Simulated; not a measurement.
# InRu3 and its competing phases

Computed with an electronic-structure code, DFT PBE, scalar-relativistic, plane waves, PAW. All cells share a 420 eV cutoff and Γ-centred k meshes spaced at most about 0.3 Å⁻¹ (about 0.25 or finer for metals, 2π included). No spin polarisation.

Energies over the elements count from the elements' standard structures at the same level, with no fitted energy shifts.

All energies are static (0 K, no zero-point motion).

The competitors are the elements and 2 reference phases of this chemical system (from databases or known types: In3Ru, InRu), relaxed at the same level; other known phases may be missing.

The candidate was reached from: Nb3Tl type (Pm-3n).

```yaml
crystal:
  lattice:
    - [5.00387, 0.00000, 0.00000]
    - [0.00000, 5.00387, 0.00000]
    - [0.00000, 0.00000, 5.00387]
  atoms:
    - { symbol: In, position: [0.00000, 0.00000, 0.00000] }
    - { symbol: In, position: [0.50000, 0.50000, 0.50000] }
    - { symbol: Ru, position: [0.25000, 0.00000, 0.50000] }
    - { symbol: Ru, position: [0.50000, 0.75000, 0.00000] }
    - { symbol: Ru, position: [0.75000, 0.00000, 0.50000] }
    - { symbol: Ru, position: [0.50000, 0.25000, 0.00000] }
    - { symbol: Ru, position: [0.00000, 0.50000, 0.75000] }
    - { symbol: Ru, position: [0.00000, 0.50000, 0.25000] }
```

The lowest competing mixture at this composition:

```json
{"phase": "Ru", "space group": "-", "source": "element", "share of atoms": "0.6667", "ΔE_f (eV/atom)": "0.000"}
{"phase": "In3Ru", "space group": "P4_2/mnm (No. 136)", "source": "Materials Project", "share of atoms": "0.3333", "ΔE_f (eV/atom)": "-0.141"}
```

**Question.** What are the hull's energy here, the candidate's formation energy and its margin?

**Answer.** The hull lies at -0.047 eV/atom, the weighted sum of the last column. The candidate has 0.469 eV/atom, which is 0.52 eV/atom above it. The candidate matches no cell in the subsets of the Crystallography Open Database and the Materials Project at hand. A phase this far over the hull is unlikely to be made. It has the A15 type.
